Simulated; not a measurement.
Relaxed ZrSi2 (C49 type, space group Cmcm):

```yaml
crystal:
  lattice:
    - [1.84434, -7.42919, 0.00000]
    - [1.84434, 7.42919, 0.00000]
    - [0.00000, 0.00000, 3.66679]
  atoms:
    - { symbol: Si, position: [0.94827, 0.05173, 0.75000] }
    - { symbol: Si, position: [0.05173, 0.94827, 0.25000] }
    - { symbol: Si, position: [0.24981, 0.75019, 0.75000] }
    - { symbol: Si, position: [0.75019, 0.24981, 0.25000] }
    - { symbol: Zr, position: [0.60584, 0.39416, 0.75000] }
    - { symbol: Zr, position: [0.39416, 0.60584, 0.25000] }
```

Scan: atom 4 (Si, nearest neighbour Si at 2.601 Å; its periodic images, 3.7 Å or more away, move with it) is displaced along Cartesian x, direction (1.000, 0.000, 0.000) in Cartesian axes, by s. The other atoms stay.

Calculation: r2SCAN (plane waves to 500 eV, PAW, scalar-relativistic). k mesh 11×11×10 (Γ-centred), Fermi-Dirac smearing 0.05 eV. E stands for the smeared free energy. With partly filled bands, energies and forces of such displacements shift with the k mesh and the smearing. Relaxed ZrSi2 has the space group of a phase filed in the COD or a table of measured cells, and wasn't matched to it further. ZrSi2 is run without spin polarisation. ZrSi2 was relaxed with its symmetry unable to fall. The zero of ΔE is the undisplaced structure.

The scan covers s from -0.520 to 0.520 Å in 11 points.

Task: Is this a single well or a double well?

Result: A single well with its minimum at or next to zero displacement.

Task: Is the energy the same for equal positive and negative displacements?

Result: Even: the same for both signs. With its periodic images moving along, the atom's site symmetry in this cell is mm2.

Task: What force acts on the atom along the line at s = -0.520 Å?

Result: 3.41 eV/Å.

Task: What is the energy change at s = 0.520 Å?

Result: 782 meV/cell.

Task: What is the force constant k = d²E/ds² of this move at s = 0?

Result: 4.88 eV/Å².

(A displaced cell: forces are minus the slopes of the energy, force constants its curvatures, and phonons follow from these.)
